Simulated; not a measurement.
hypothetical ZrPbO$_{3}$ (space group R3c)

```
CELL_PARAMETERS angstrom
      2.95598     1.70664     4.89911
     -2.95598     1.70664     4.89911
      0.00000    -3.41328     4.89911
ATOMIC_POSITIONS crystal
  Pb 0.71224 0.71224 0.71224
  Pb 0.21224 0.21224 0.21224
  Zr 0.98511 0.98511 0.98511
  Zr 0.48511 0.48511 0.48511
  O  0.78532 0.26469 0.70234
  O  0.26469 0.70234 0.78532
  O  0.70234 0.78532 0.26469
  O  0.28532 0.20234 0.76469
  O  0.20234 0.76469 0.28532
  O  0.76469 0.28532 0.20234
```

The slice is a (1 -1 0 2) plane (indices of the conventional cell) through the point (0.985, 0.985, 0.985) (fractional), spanned by u = [1 0 -1] and v = [010] in vectors of this cell: u (5.91 Å) and v (5.97 Å, at 90° to u). It covers one period; positions are fractions (u, v).

The numbers are results of PBE (plane waves to 420 eV, PAW, scalar-relativistic), not measurements. k mesh 7×7×7. Inside the PAW spheres the values are not all-electron values, and peaks at nuclei hang on which shells count as valence. Spin-orbit coupling is left out, though Pb is heavy. ZrPbO3 is run without spin polarisation. ZrPbO3 was placed on the given prototype; in this space group it isn't among the measured cells at hand, so it is a hypothetical phase, unless it forms under other conditions; the measured ambient cells at hand have space group No. 55. ZrPbO3 was relaxed with its symmetry unable to fall.

### Question
What is the ELF at the density minimum of the shortest Zr–O line in this plane (2.05 Å)?

### Answer
0.25.

### Question
What is the valence density on the shortest Zr–O line in this plane (2.05 Å), at its minimum between the atoms?

### Answer
0.73 e/Å³.

### Question
Sketch the electrostatic potential energy of an electron, from the cell's mean on this plane as a map.

### Answer
```tsv
v \ u	0.00	0.11	0.21	0.32	0.43	0.54	0.64	0.75	0.86	0.96
0.96	x	x	2.4	8.9	8.9	9.0	9.3	5.7	x	x
0.86	x	<1.0	x	x	9.4	9.2	x	x	x	x
0.75	6.0	x	x	x	6.8	6.2	x	x	x	6.2
0.64	9.3	9.7	x	3.7	<1.0	x	<1.0	7.5	9.9	9.3
0.54	8.8	9.2	8.0	<1.0	x	x	x	6.2	9.4	8.9
0.43	9.0	9.3	8.3	<1.0	x	x	<1.0	x	x	9.1
0.32	9.0	8.9	x	x	<1.0	<1.0	x	x	x	8.8
0.21	2.2	4.7	x	x	8.4	8.1	8.5	x	x	2.7
0.11	x	<1.0	4.5	8.8	9.6	9.2	9.8	7.7	<1.0	x
0.00	x	x	1.8	8.8	8.8	8.9	9.4	6.2	x	x
```

Values: electrostatic potential energy of an electron, from the cell's mean, in eV. Points within 0.9 Å of a nucleus are blanked (x), as the pseudised field means little there. Values under 1 eV are set to 1. The zero, the cell's mean, hangs on the PAW cores.
